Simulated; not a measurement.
PtSb2:
```
CELL_PARAMETERS angstrom
      6.72010     0.00000     0.00000
      0.00000     6.72010     0.00000
      0.00000     0.00000    26.00000
ATOMIC_POSITIONS crystal
  Pt 0.00000 0.00000 0.50000
  Pt 0.50000 0.50000 0.50000
  Sb 0.14328 0.64328 0.50000
  Sb 0.85672 0.35672 0.50000
  Sb 0.64328 0.85672 0.50000
  Sb 0.35672 0.14328 0.50000
```
The layer is periodic in x and y and isolated along z.

Relaxed with PBE.

All from the unnamed program at the PBE level (PAW), unless another level is named. Give the highest zone-centre frequency.

215 cm⁻¹.

Predict the dynamical stability at Γ.

no clearly imaginary mode.

Space group P4/mbm (planar pentagonal (Cairo)-type). The layer was typed in or built on a layer type; whether it exists free-standing was not checked. It is flat by the symmetry kept. Symmetry was held in the PBE relaxation. No spin polarisation was allowed. As this level gives no gap, phonon frequencies hold no LO–TO term and depend on the k-mesh and smearing (Fermi–Dirac, 0.1 eV here). Spin–orbit coupling is left out wherever it is not named.

Potentials: the later of the program's two PAW sets.
